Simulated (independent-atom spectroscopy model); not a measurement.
Calculated: angle-resolved photoelectron peak ratio of a uniform film on a substrate, with effective attenuation lengths from TPP-2M inelastic mean free paths (nominal band gaps) corrected for elastic scattering by the single-scattering albedo, Dirac-Hartree-Slater cross sections, magic-angle geometry in the dipole approximation. Angles are from the surface normal. Film AlN (3.01 g/cm³) on Si (2.33 g/cm³), photon energy 1486.7 eV, peaks N 1s (film) and Si 2s (substrate).

Attenuation lengths: 2.31 nm for the film peak in the film, 2.77 nm for the substrate peak in the film and 2.75 nm in the substrate.

Task: The model is R = R∞·[1 − exp(−d/(L_f cos θ))]/exp(−d/(L_s cos θ)), with L_f and L_s the lengths of the film and substrate peaks in the film, and R∞ = 1.401 the ratio of the two bulk signals. How thick is the film?

```
emission angle (°)  film/substrate ratio
                 0                  4.67
                10                  4.80
                20                  5.23
                30                  6.11
                40                  7.84
                45                  9.33
                50                  11.6
                55                  15.5
```

Result: d = 3.9 nm. At normal emission 1 − exp(−d/L_f) = 0.815 and exp(−d/L_s) = 0.244, which gives R ≈ 4.67.
